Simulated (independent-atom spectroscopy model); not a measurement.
**Angle-resolved photoemission from 1.6 nm LiNbO₃ on InP**

Model calculation of the angle-resolved photoelectron peak ratio of a uniform film on a substrate, with effective attenuation lengths from TPP-2M inelastic mean free paths (nominal band gaps) corrected for elastic scattering by the single-scattering albedo, Dirac-Hartree-Slater cross sections, magic-angle geometry in the dipole approximation. Angles are from the surface normal. Film LiNbO₃ (4.46 g/cm³) on InP (4.81 g/cm³), photon energy 1486.7 eV, peaks O 1s (film) and In 3d5/2 (substrate).

Attenuation lengths: 1.70 nm for the film peak in the film, 1.83 nm for the substrate peak in the film and 1.98 nm in the substrate.

The ratio is R = R∞·[1 − exp(−d/(L_f cos θ))]/exp(−d/(L_s cos θ)), with L_f and L_s the first two lengths and R∞ = 0.5231 the ratio of the bulk signals, which holds the third.

| emission angle (°) | film/substrate ratio |
| --- | --- |
| 0 | 0.767 |
| 10 | 0.785 |
| 20 | 0.842 |
| 30 | 0.955 |
| 40 | 1.16 |
| 45 | 1.33 |
| 50 | 1.57 |
| 55 | 1.95 |
